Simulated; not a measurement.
Crystals of one structure type (anti-fluorite) and one family of elements, relaxed and computed with PBEsol in a plane-wave PAW code.

| crystal | K_Hill (GPa) | G_Hill (GPa) |
|---|---|---|
| Rb2Te | 12.7 | 5.7 |
| Cs2Se | 13.7 | 5.4 |
| K2Te | 14.3 | ? |
| K2Se | 17.4 | 8.8 |
| K2S | 20.0 | 10.1 |
| Li2Te | 27.2 | 18.8 |
| Na2O | 48.4 | 32.0 |

Q: Fit a straight line to ln G against ln K and predict the withheld value.

A: Least squares on the 6 shown rows: ln G = 1.38 × ln K + (-1.799), with a scatter of 10.2 %. For K2Te this gives 6.5. The run itself gave 7.0, a miss of 7.1 % of that.

Standing as an ambient phase not checked: Rb2Te, anti-fluorite; Cs2Se, anti-fluorite; K2Te, anti-fluorite; K2Se, anti-fluorite. All cells were relaxed under the symmetry of their starts (and spin orders); stability against distortions was not tested throughout. Spin–orbit coupling is left out wherever it is not named.

Potentials: the later of the program's two PAW sets.
